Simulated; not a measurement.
Zn₂SeS:
```xyz
4
Lattice="1.9422 1.1213 6.3504 -1.9422 1.1213 6.3504 0.0000 -2.2426 6.3504" Properties=species:S:1:pos:R:3 pbc="T T T"
Zn     0.0000     0.0000     0.0746
Zn     0.0000     0.0000     9.4542
Se     0.0000     0.0000    11.8945
S      0.0000     0.0000     2.3904
```

Relaxed with PBEsol. Special points in fractions of this cell's reciprocal vectors: Γ (0.000, 0.000, 0.000); T (0.500, 0.500, 0.500); H2 (0.813, 0.187, 0.500); H0 (0.500, -0.187, 0.187); L (0.500, 0.000, 0.000); S0 (0.344, -0.344, 0.000); S2 (0.656, 0.000, 0.344); F (0.500, 0.000, 0.500).

Task: List the band energies nearest the valence-band maximum at these points for PBEsol (plane waves, PAW).

Result: In eV from the valence-band maximum; about four levels below and three above (degenerate sets whole), none deeper than 8.9 eV; points with the same levels are listed once.

```tsv
k	below	above
Γ	-1.22 -1.22 -0.21 0.00 0.00	1.42 2.76 5.79 5.79
T	-1.06 -1.06 -0.25 -0.25	2.63 3.17 6.18
H2	-3.41 -3.03 -2.05 -1.75	3.96 4.03 5.58
L	-2.84 -2.59 -2.17 -1.49	3.54 3.97 5.42
S0	-3.56 -2.97 -2.11 -1.76	3.75 4.74 5.30
F	-2.55 -2.49 -1.07 -0.99	2.65 2.82 3.49
```

Space group R3m. The workflow started from a Materials Project entry (that database holds measured and hypothetical structures alike); the Crystallography Open Database copy checked does not list it. Whether it is the stable phase at ambient conditions was not checked. The cell was relaxed with PBEsol under the symmetry of its start; of distortions, only those at the zone centre were tested. Spin–orbit coupling is left out wherever it is not named.

Potentials: the later of the program's two PAW sets.
